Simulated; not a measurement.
The relaxed structure here is a generated cell of Si2Ni: the first start was made by placing the elements on the sites of a structure type, and the end was not matched to a known phase here, so it may be hypothetical. Known forms of Si2Ni include space group No. 225.

A relaxed structure of Si₂Ni. All values below come from PBEsol (plane waves to 420 eV, PAW, scalar-relativistic).

```
CELL_PARAMETERS angstrom
      5.51901     0.00000     0.00000
      0.00000     5.55286     0.00000
      0.00000     0.00000     2.60298
ATOMIC_POSITIONS crystal
  Ni 0.00000 0.00000 0.00000
  Ni 0.50000 0.50000 0.50000
  Si 0.82113 0.62150 0.00000
  Si 0.32113 0.87850 0.50000
  Si 0.67887 0.12150 0.50000
  Si 0.17887 0.37850 0.00000
```

**Question.** Determine the symmetry and give the standard cell with its independent sites.

**Answer.** Space group Pnnm (No. 58); a = 5.519 Å, b = 5.553 Å, c = 2.603 Å, α = β = γ = 90.00°

| atom | site | symmetry | x | y | z |
|---|---|---|---|---|---|
| Ni | 2a | ..2/m | 0.0000 | 0.0000 | 0.0000 |
| Si | 4g | ..m | 0.1789 | 0.3785 | 0.0000 |

**Question.** Give the shortest distances between elements (the closest pairs, up to four, under 3.6 Å).

**Answer.** Ni–Si 2.30 Å; Si–Si 2.39 Å; Ni–Ni 2.60 Å.

| Property | Value |
|---|---|
| Volume per atom | 13.30 Å³ |
| Band gap | no gap (metallic) |
| Density of states at the Fermi level | about 0.36 states/eV/atom (0.05 eV Fermi–Dirac broadening, 9×9×18 k-mesh) |
| Magnetic moment | zero (the starting moments vanished) |

No spin polarisation in the result: the starting moments vanished. A magnetic state may lie lower.

The run could not lose the symmetry of its start, so the end can be a saddle point.
